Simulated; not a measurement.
A run. Input:

Input:
```yaml
crystal:
  lattice:
    - [3.7341, 0.0, 0.0]
    - [0.0, 3.7341, 0.0]
    - [0.0, 0.0, 4.1252]
  atoms:
    - { symbol: Ga, position: [0.5, 0.5, 0.58251] }
    - { symbol: Ge, position: [0.0, 0.0, 0.12359] }
    - { symbol: O, position: [0.0, 0.5, 0.49416] }
    - { symbol: O, position: [0.5, 0.0, 0.49416] }
    - { symbol: O, position: [0.5, 0.5, 0.99578] }
kpoints:
  mp_grid: { grid: [7, 7, 6] }
hamiltonian:
  xc: r2scan
  dispersion: d4
  pseudopotentials: { kind: paw }
scf:
  occupations: { method: gaussian, width: 0.05 }
relax:
  f_tol: 0.02
  max_steps: 150
  cell: {}
output: { eigenvalues: true }
```

Output (shortened):

```
Pseudopotential: Ga, paw, valence charge 13
Pseudopotential: Ge, paw, valence charge 14
Pseudopotential: O, paw, valence charge 6
Functional definition: r2SCAN
Crystal: 5 atoms, lattice volume = 57.520 Å³
Basis set: ecut = 500 eV, 1455 PW (Γ), exchange–correlation on 120×120×128 points (64 copies of the dense FFT grid, shifted against one another)
Bands: 28, of which v1, the nominal top of the filled ones, is band 23 counted from 1 (22 counted from 0)
Symmetry: 8 space group operations
Space group: P4mm (ITA 99), of the structure as read, at distance tolerance 3.9e-5 Å
k-points: 40 of 294 (time reversal used)
SCF 1 converged in 10 iterations: F = -9796.158872 eV  dr2 = 5.03e-8
relax step   1: F+E_penalty+E_count = -9796.15887218 eV  Δ(F+E_penalty+E_count) = +0.000e0 eV  max|allowed force component| = 4.120e0 eV/Å  Δτ_max = 0.0000 Å  P = -1.191 GPa  Ω = 57.520 Å³  (10 SCF iters, dr2 threshold 1.00e-7 eV, accepted)
Crystal: 5 atoms, lattice volume = 56.922 Å³
Basis set: ecut = 500 eV, 1439 PW (Γ), exchange–correlation on 120×120×128 points (64 copies of the dense FFT grid, shifted against one another)
WARN: dispersion: an atom stands within reach of a switch of its C6 between two reference coordination numbers of its element …
SCF 2 converged in 8 iterations: F = -9797.193005 eV  dr2 = 1.65e-7
relax step   2: F+E_penalty+E_count = -9797.19300548 eV  Δ(F+E_penalty+E_count) = -1.034e0 eV  max|allowed force component| = 2.242e0 eV/Å  Δτ_max = 0.1949 Å  P = -1.799 GPa  Ω = 56.922 Å³  energy of the carried Pulay correction = +4.271e-4 eV  (8 SCF iters, …
Crystal: 5 atoms, lattice volume = 56.139 Å³
Basis set: ecut = 500 eV, 1447 PW (Γ), exchange–correlation on 120×120×128 points (64 copies of the dense FFT grid, shifted against one another)
SCF 3 converged in 9 iterations: F = -9797.698935 eV  dr2 = 5.22e-8
relax step   3: F+E_penalty+E_count = -9797.69893529 eV  Δ(F+E_penalty+E_count) = -5.059e-1 eV  max|allowed force component| = 1.184e0 eV/Å  Δτ_max = 0.1951 Å  P = +1.588 GPa  Ω = 56.139 Å³  energy of the carried Pulay correction = +9.928e-4 eV  (9 SCF iters, …
Crystal: 5 atoms, lattice volume = 56.207 Å³
SCF 4 converged in 7 iterations: F = -9797.855841 eV  dr2 = 1.76e-7
relax step   4: F+E_penalty+E_count = -9797.85584062 eV  Δ(F+E_penalty+E_count) = -1.569e-1 eV  max|allowed force component| = 1.447e0 eV/Å  Δτ_max = 0.0426 Å  P = +0.494 GPa  Ω = 56.207 Å³  energy of the carried Pulay correction = +9.431e-4 eV  (7 SCF iters, …
Crystal: 5 atoms, lattice volume = 56.442 Å³
Basis set: ecut = 500 eV, 1441 PW (Γ), exchange–correlation on 120×120×128 points (64 copies of the dense FFT grid, shifted against one another)
SCF 5 converged in 6 iterations: F = -9798.080960 eV  dr2 = 3.48e-7
relax step   5: F+E_penalty+E_count = -9798.08095980 eV  Δ(F+E_penalty+E_count) = -2.251e-1 eV  max|allowed force component| = 8.815e-1 eV/Å  Δτ_max = 0.0711 Å  P = +0.240 GPa  Ω = 56.442 Å³  energy of the carried Pulay correction = +7.730e-4 eV  (6 SCF …
Crystal: 5 atoms, lattice volume = 57.587 Å³
Basis set: ecut = 500 eV, 1473 PW (Γ), exchange–correlation on 120×120×128 points (64 copies of the dense FFT grid, shifted against one another)
SCF 6 converged in 7 iterations: F = -9798.154637 eV  dr2 = 5.56e-8
relax step   6: F+E_penalty+E_count = -9798.15463659 eV  Δ(F+E_penalty+E_count) = -7.368e-2 eV  max|allowed force component| = 1.407e-1 eV/Å  Δτ_max = 0.0508 Å  P = -0.958 GPa  Ω = 57.587 Å³  energy of the carried Pulay correction = -4.768e-5 eV  (7 SCF …
Crystal: 5 atoms, lattice volume = 57.129 Å³
SCF 7 converged in 5 iterations: F = -9798.157206 eV  dr2 = 4.77e-7
relax step   7: F+E_penalty+E_count = -9798.15720640 eV  Δ(F+E_penalty+E_count) = -2.570e-3 eV  max|allowed force component| = 5.902e-2 eV/Å  Δτ_max = 0.0078 Å  P = +0.081 GPa  Ω = 57.129 Å³  energy of the carried Pulay correction = +2.782e-4 eV  (5 SCF …
Crystal: 5 atoms, lattice volume = 57.153 Å³
SCF 8 converged in 4 iterations: F = -9798.157251 eV  dr2 = 9.05e-8
relax step   8: F+E_penalty+E_count = -9798.15725114 eV  Δ(F+E_penalty+E_count) = -4.474e-5 eV  max|allowed force component| = 1.597e-2 eV/Å  Δτ_max = 0.0015 Å  P = +0.041 GPa  Ω = 57.153 Å³  energy of the carried Pulay correction = +2.614e-4 eV  (4 SCF …
Crystal: 5 atoms, lattice volume = 57.161 Å³
SCF 9 converged in 4 iterations: F = -9798.157253 eV  dr2 = 1.81e-9
relax step   9: F+E_penalty+E_count = -9798.15725267 eV  Δ(F+E_penalty+E_count) = -1.531e-6 eV  max|allowed force component| = 7.300e-4 eV/Å  Δτ_max = 0.0004 Å  P = -0.002 GPa  Ω = 57.161 Å³  energy of the carried Pulay correction = +2.555e-4 eV  (4 SCF …
Crystal: 5 atoms, lattice volume = 57.161 Å³
Basis set: ecut = 500 eV, 1473 PW (Γ), exchange–correlation on 108×108×144 points (64 copies of the dense FFT grid, shifted against one another)
SCF 10 converged in 7 iterations: F = -9798.160995 eV  dr2 = 1.56e-11
relax step  10: F+E_penalty+E_count = -9798.16099527 eV  Δ(F+E_penalty+E_count) = -3.743e-3 eV  max|allowed force component| = 2.573e-3 eV/Å  Δτ_max = 0.0000 Å  P = +0.138 GPa  Ω = 57.161 Å³  stress off target by 3.83e-1 GPa  SCF on the basis re-selected at …
Crystal: 5 atoms, lattice volume = 57.226 Å³
SCF 11 converged in 4 iterations: F = -9798.161071 eV  dr2 = 7.35e-8
relax step  11: F+E_penalty+E_count = -9798.16107136 eV  Δ(F+E_penalty+E_count) = -7.609e-5 eV  max|allowed force component| = 4.822e-3 eV/Å  Δτ_max = 0.0015 Å  P = +0.030 GPa  Ω = 57.226 Å³  energy of the carried Pulay correction = -4.774e-5 eV  (4 SCF …
Crystal: 5 atoms, lattice volume = 57.226 Å³
SCF 12 converged in 5 iterations: F = -9798.161113 eV  dr2 = 1.01e-11
relax step  12: F+E_penalty+E_count = -9798.16111254 eV  Δ(F+E_penalty+E_count) = -4.118e-5 eV  max|allowed force component| = 4.884e-3 eV/Å  Δτ_max = 0.0000 Å  P = +0.030 GPa  Ω = 57.226 Å³  stress off target by 4.63e-2 GPa  SCF on the basis re-selected at …
SCF converged after 5 iterations
Stability not checked: this state was not tested for a lower state beside it, because too few of the mixer's solves of this state at the end of the SCF gave a …
Free energy (F): -9798.161113 eV
Harris-Foulkes:  -9798.161113 eV  (|F-HF|=9.09e-12)
Internal energy: -9798.160281 eV  (E = F + TS)
E sigma→0 (E₀):  -9798.160697 eV
Entropy (-TS):   -0.000832 eV (-0.166 meV/atom)
Fermi energy:    8.682046 eV
--- Per-component energies (eV) ---
  E_band       = -208.421392
  E_kinetic    = 755.407184
  E_local      = -5293.106013  (includes V_loc(G=0)·N_el)
  E_nonlocal   = 998.251846
  E_hartree    = 2310.390720
  E_xc         = -348.872857
  E_vxc        = -440.507467  (∫ρ·V_xc dr)
  E_paw        = -4526.921351  (= ΣΔE_a)
  E_vpaw       = -876.096484  (= ΣTr[D̂ρ^β])
  E_aug_tail   = 0.003032  (compensation charges beyond the density's cutoff)
  E_vtau       = 26.845224  (kinetic-family band-sum trace: ∫τ·v_τ [+ j·A + Jᵃ·Aᵃ] dr)
  E_ewald      = -3690.970102
  E_disp       = -0.508082  (pairwise vdW)
  E_core_change = -1.834658  (= ΣΔE_core)
  E_smearing   = -0.000832  (= −TS)
  E_closure    =  0.000000  (closes the sum)
  Σ components = -9798.161113   (vs F -9798.161113, Δ=0.00e0)
--- Forces (eV/Å), atoms counted from 1 ---
  atom   1  Ga     0.00000000     0.00000000    -0.00364977
  atom   2  Ge     0.00000000     0.00000000     0.00488388
  atom   3  O      0.00000000     0.00000000    -0.00025284
  atom   4  O      0.00000000     0.00000000    -0.00025284
  atom   5  O      0.00000000     0.00000000    -0.00072767
  max |Σ_I F_I| component: 7.58e-7 eV/Å
--- Stress (GPa, compression-positive) ---
        0.046282       0.000000       0.000000
        0.000000       0.046282       0.000000
        0.000000       0.000000      -0.003157
  P = ⅓ Tr σ = 0.0298 GPa (0.298 kbar)
--- Band table (eV; the first three rows and the last of 40) ---
  k-point 0: bands = ["-16.7948", "-16.6980", "-16.6980", "-16.6844", "-16.6589", "-13.4711", "-10.5225", "-10.0034", "-5.7508", "-5.7508", "-5.5520", "-5.2497", "-5.0695", "0.1469", "1.7747", "1.7747", "5.2982", "5.7080", "5.9626", "5.9626", "6.9266", …
  k-point 1: bands = ["-16.7947", "-16.6980", "-16.6980", "-16.6843", "-16.6589", "-13.4526", "-10.5220", "-10.0221", "-5.7531", "-5.7531", "-5.5520", "-5.3351", "-5.0702", "0.3514", "1.8136", "1.8136", "5.0499", "5.6934", "5.9489", "5.9489", "6.8514", …
  k-point 2: bands = ["-16.7946", "-16.6981", "-16.6981", "-16.6841", "-16.6589", "-13.4148", "-10.5210", "-10.0610", "-5.7579", "-5.7579", "-5.5520", "-5.4929", "-5.0716", "0.7782", "1.8945", "1.8945", "4.5948", "5.6642", "5.9115", "5.9115", "6.7114", …
  k-point 39: bands = ["-16.7647", "-16.7626", "-16.6831", "-16.6795", "-16.6655", "-11.7067", "-11.5454", "-9.8439", "-5.7752", "-5.7334", "-5.3913", "-5.3284", "-5.3241", "-1.3014", "-0.6033", "2.6487", "2.8634", "5.8452", "6.3730", "6.6710", "6.8214", …
--- Relaxed structure (10 steps of the walk, 10 accepted, 2 SCFs on fresh bases) ---
  F+E_penalty+E_count = -9798.16111254 eV   max|allowed force component| = 4.884e-3 eV/Å   (the final SCF, on the basis selected at the relaxed cell)
  cell:  # Å, volume = 57.2264 Å³
    - [3.481827962277234, 0.0, 0.0]
    - [0.0, 3.481827962277234, 0.0]
    - [0.0, 0.0, 4.720432317354322]
  atoms:
    - { symbol: Ga, position: [0.5, 0.5, 0.6130992845259314] }
    - { symbol: Ge, position: [0.0, 6.588873714519077e-83, 0.2126875237560707] }
    - { symbol: O, position: [0.0, 0.5, 0.43627734050265465] }
    - { symbol: O, position: [0.5, 2.1382117680737565e-50, 0.43627734050265465] }
    - { symbol: O, position: [0.5, 0.5, 0.9918585107126886] }
```

Cost: very roughly 2.8 core-minutes on shared cores.

The start of the workflow was typed in or built on a structure type; neither database checked (COD, Materials Project) lists it. Its standing as an ambient phase is unchecked. The cell was relaxed with r²SCAN+D4 under the symmetry of its start; whether a distortion lowers the energy is not shown. Spin–orbit coupling is left out wherever it is not named.

Potentials: the later of the program's two PAW sets.

The program is a plane-wave DFT code.
